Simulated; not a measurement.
With plane-wave PAW PBEsol, GaAs in the hexagonal phase (P6_3mc; Ga on 2b, As on 2b, Ga on 2a, As on 2a) relaxes to a = 3.994 Å, c = 13.104 Å. Ga on 2b has 4 nearest neighbours from 2.45 Å (tetrahedral); As on 2b has 4 nearest neighbours from 2.45 Å (tetrahedral); Ga on 2a has 4 nearest neighbours from 2.45 Å (tetrahedral); As on 2a has 4 nearest neighbours from 2.45 Å (tetrahedral). Its formation energy from the elements is -0.31 eV/atom, with no fitted shifts.

The Kohn–Sham gap is 0.43 eV (direct). The valence maximum lies at Γ and the conduction minimum at Γ. The screened hybrid HSE06 puts the gap at 1.41 eV. Gap from PBEsol with spin–orbit coupling: 0.32 eV. The electron mass is 0.027 mₑ (isotropic).

An equation-of-state fit gives a bulk modulus of 68.8 GPa. The relaxed-ion elastic constants in GPa are C11 = 132, C12 = 44.7, C13 = 30.6, C33 = 149, C44 = 36.3. The elastic constants imply a Debye temperature near 333 K. Without the LO–TO term the highest mode at Γ lies at 268 cm⁻¹.

The start of the workflow was typed in or built on a structure type; the Crystallography Open Database copy checked does not list it. It is not the phase usual at ambient conditions (space group No. 216). Symmetry was held in the PBEsol relaxation; of distortions, only those at the zone centre were tested. The references are the lowest solids computed at this level, not always the standard phases. Spin–orbit coupling is left out wherever it is not named.

Potentials: the later of the program's two PAW sets.
